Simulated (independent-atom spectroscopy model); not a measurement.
Calculated: angle-resolved photoelectron peak ratio of a uniform film on a substrate, with effective attenuation lengths from TPP-2M inelastic mean free paths (nominal band gaps) corrected for elastic scattering by the single-scattering albedo, Dirac-Hartree-Slater cross sections, magic-angle geometry in the dipole approximation. Angles are from the surface normal. Film Al₂O₃ (3.75 g/cm³) on SiO₂ (2.2 g/cm³), photon energy 5414.7 eV, peaks Al 1s (film) and Si 1s (substrate).

Attenuation lengths: 7.07 nm for the film peak in the film, 6.62 nm for the substrate peak in the film and 8.08 nm in the substrate.

**Question.** The model is R = R∞·[1 − exp(−d/(L_f cos θ))]/exp(−d/(L_s cos θ)), with L_f and L_s the lengths of the film and substrate peaks in the film, and R∞ = 1.335 the ratio of the two bulk signals. How thick is the film?

```
emission angle (°)  film/substrate ratio
                 0                  3.51
                10                  3.61
                20                  3.94
                30                  4.61
                40                  5.93
                45                  7.05
                50                  8.78
                55                  11.6
```

**Answer.** d = 8.7 nm. At normal emission 1 − exp(−d/L_f) = 0.708 and exp(−d/L_s) = 0.269, which gives R ≈ 3.51.
